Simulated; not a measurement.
Sb2Te3:
```xyz
5
Lattice="2.1444 1.2381 10.3771 -2.1444 1.2381 10.3771 0.0000 -2.4761 10.3771" Properties=species:S:1:pos:R:3 pbc="T T T"
Sb     0.0000     0.0000    12.3553
Sb     0.0000     0.0000    18.7760
Te     0.0000     0.0000    24.4266
Te     0.0000     0.0000     6.7048
Te     0.0000     0.0000     0.0000
```

Relaxed with r²SCAN+D4. Special points in fractions of this cell's reciprocal vectors: Γ (0.000, 0.000, 0.000); T (0.500, 0.500, 0.500); H2 (0.824, 0.176, 0.500); H0 (0.500, -0.176, 0.176); L (0.500, 0.000, 0.000); S0 (0.338, -0.338, 0.000); S2 (0.662, 0.000, 0.338); F (0.500, 0.000, 0.500).

Question: List the band energies nearest the valence-band maximum at these points for r²SCAN+D4 with spin–orbit coupling in a plane-wave PAW code.

Answer: In eV from the valence-band maximum; about four levels below and three above (degenerate sets whole), none deeper than 8.9 eV; points with the same levels are listed once.

```csv
k,below,above
Γ,-1.03 -1.03 0.00 0.00,0.07 0.07 0.57 0.57
T,-0.97 -0.97 -0.50 -0.50,0.24 0.24 0.94 0.94
H2,-1.23 -1.23 -0.91 -0.91,1.09 1.09 1.51 1.51
L,-1.44 -1.44 -0.64 -0.64,0.50 0.50 1.12 1.12
S0,-1.34 -1.34 -0.89 -0.89,1.05 1.05 1.85 1.85
F,-1.65 -1.65 -1.15 -1.15,0.84 0.84 1.18 1.18
```

Space group R-3m. The r²SCAN+D4 relaxation kept the symmetry of its start.

Potentials: the later of the program's two PAW sets.
